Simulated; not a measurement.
TiO2: Nb on a Ti site

All numbers are calculated (PBE, collinear spin where a state has unpaired electrons to hold, no spin-orbit coupling; PAW set soft_2, 420 eV, k-mesh 2×2×2 shifted by half a step), not measured.

The relaxed host crystal (Kohn–Sham gap 2.12 eV over the whole zone):

```
Ti O
1.0
    -1.89960    1.89960    4.84887
     1.89960   -1.89960    4.84887
     1.89960    1.89960   -4.84887
Ti O
2 4
Cartesian
  0.0000 0.0000 0.0000
  0.0000 1.8996 2.4244
  0.0000 1.8996 4.4268
  0.0000 0.0000 2.0024
  0.0000 1.8996 0.4220
  0.0000 0.0000 7.6953
```

Supercell of 30 atoms, rows of the matrix [[-1,0,-2],[0,-2,-1],[-1,1,1]] times the cell vectors; Nb on a Ti site at (0.000, 0.000, 0.000) in fractions of the cell above. Atoms are relaxed at the host's cell; charged cells sit in a uniform background.

How does the lattice relax around the defect, and where do the electrons go?

Distances from the Nb atom (Å), by shell of the perfect crystal:

```
shell      perfect crystal            charge +1             charge 0
  6 O  1.96 (1.95 to 2.00)  1.98 (1.96 to 2.03)  1.98 (1.96 to 2.03)
```

| charge | moment of the cell (μB) | moment on Nb (μB) | gap of the cell on the mesh (eV) | carriers |
| --- | --- | --- | --- | --- |
| +1 | 0.00 | 0.00 | 2.35 | none in the bands |
| 0 | 0.00 | 0.00 | 0.00 | in a band of the host or near its edge |

On this mesh the host's own supercell has a gap of 2.32 eV.

What do these numbers say about the valence and the carriers?

At charge 0 a carrier lies in a band of the host or at its edge (levels aligned by the semicore states), so it isn't shown to be bound to the defect (semilocal functionals spread carriers too far and can miss a bound one), and no level is taken from that state.

Which charge does the defect take as the Fermi level crosses the gap?

No transition between neighbouring charges can be given. At the conduction band bottom the charges +1 and 0 tie once band filling is counted. Lowest charge for a Fermi level at the valence band top: +1, at mid gap: +1 (among the charges +1, 0). 

No formation energy is given for the neutral state, since the neutral cell holds a carrier in a band.

Relaxed cell at charge +1:

```
TiO2 Nb_Ti charge 1
1.0
    -1.8996   -5.6988    4.8489
    -5.6988    1.8996   -4.8489
     5.6988   -1.8996   -4.8489
Nb Ti O
1 9 20
Direct
  0.4000 0.8000 0.6000
  0.0044 0.9996 0.0045
  0.1951 0.3955 0.7999
  0.7956 0.6001 0.1952
  0.6049 0.2048 0.4004
  0.4999 0.2570 0.7507
  0.0938 0.4430 0.1430
  0.3001 0.8508 0.9570
  0.9000 0.0500 0.3500
  0.7062 0.6493 0.5492
  0.5005 0.0460 0.5443
  0.0983 0.2414 0.9418
  0.2995 0.6438 0.7455
  0.9000 0.8427 0.1427
  0.7017 0.4436 0.3431
  0.4000 0.5910 0.3910
  0.0010 0.7935 0.7942
  0.1994 0.1944 0.5937
  0.7990 0.3932 0.9925
  0.6006 0.9944 0.1951
  0.4996 0.4582 0.9564
  0.0983 0.6545 0.3540
  0.3004 0.0569 0.1586
  0.9000 0.2573 0.5573
  0.7017 0.8557 0.7562
  0.4000 0.0090 0.8090
  0.9993 0.2049 0.2056
  0.1993 0.6058 0.0068
  0.8007 0.8063 0.4056
  0.6007 0.4075 0.6065
```

Caveats: at charge 0: bands were filled unevenly over the k points at some point of the run, net starting moment lost, the odd electron ends without a moment, so a state with one unpaired electron may lie lower; semilocal functionals make gaps too small, which shifts levels too; small supercell, so energies and levels can be off by tenths of an eV; the atoms kept the symmetry of the start, so a distorted state could lie lower; the program doubts the potential alignment, as is usual in cells this small.

Run times: 6 of the runs behind this needed 2.6 to 66 s of wall time each (median 15 s), on 8 threads of Arm Neoverse V1. Among them: PBE single point (30 atoms), 2.6 s; PBE cell relaxation (6 atoms), 14 s; PBE relaxation (2 runs, 30 atoms), 16 to 58 s each; PBE phonon run, 66 s. Launch command: `dft run input.yaml --threads 8 --pin off --max-ram 16384MiB --backend cpu --events-out ev --progress --plain --runs-dir out`. This isn't a like-for-like benchmark. The machines were shared, so the times are rough. The program was a development build.
